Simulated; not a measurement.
## What DFT gives for Ag₅Pd₃

```
CELL_PARAMETERS angstrom
-0.01124 0.00881 5.05341
4.97890 -5.07929 2.50661
4.98032 5.06947 -2.52913
ATOMIC_POSITIONS crystal
Pd 0.63330 0.51106 0.83399
Pd 0.18352 0.17878 0.49951
Pd 0.31266 0.51026 0.15947
Pd 0.81812 0.83911 0.51139
Pd 0.26875 0.99741 0.01918
Pd 0.74870 0.00541 0.99471
Ag 0.21320 0.87016 0.30539
Ag 0.10213 0.71462 0.86786
Ag 0.77734 0.14348 0.71048
Ag 0.92338 0.30645 0.15508
Ag 0.25470 0.30692 0.84942
Ag 0.44161 0.85830 0.71574
Ag 0.73867 0.69732 0.13477
Ag 0.58785 0.14616 0.29153
Ag 0.76908 0.49401 0.50345
Ag 0.23537 0.50558 0.48908
```

The numbers come from plane-wave PAW DFT: r2SCAN, no spin polarisation, 500 eV, 4×3×3 (shifted by 0.5, 0, 0.5 steps) k points, fermi-dirac occupations (width 0.1 eV). Nothing was relaxed.

Question: Is it stable against the elements?

Answer: 0.13 eV an atom against the elements' usual phases (free molecules for gases, crystals otherwise, with no correction for O₂ or N₂), so at this geometry it isn't bound against them. Relaxing would lower it.

Question: What do density and ELF say about some of the short contacts?

Answer: Ag–Ag at 2.43 Å: least valence density 0.49 e/Å³ and ELF 0.15 there. Pd–Ag at 2.50 Å: least valence density 0.44 e/Å³ and ELF 0.17 there. Pd–Pd at 2.51 Å: least valence density 0.45 e/Å³ and ELF 0.20 there. Both are smooth PAW fields, read partly inside the augmentation spheres.

Question: Is there a gap?

Answer: It is a metal, with about 3.5 states/eV a cell as the mean within 0.25 eV of the Fermi level, mostly Ag s (36 %) and Pd d (34 %).

Question: Where is the largest force?

Answer: The largest is on Ag15: 2.24 eV/Å, components (0.26, -0.14, -2.22). It makes 171° with the line to a nearest neighbour, Ag16 at 2.43 Å, pointing away from it.

Origin: a cell with some sites substituted, so it need not be a known compound. Caveats: the k mesh is coarse if the cell is a metal; atoms or cell far from equilibrium.

Run time: the run behind this (16 atoms in its input) took 6.3 min (wall time) on 2 threads (processor not recorded). The program was a development build.
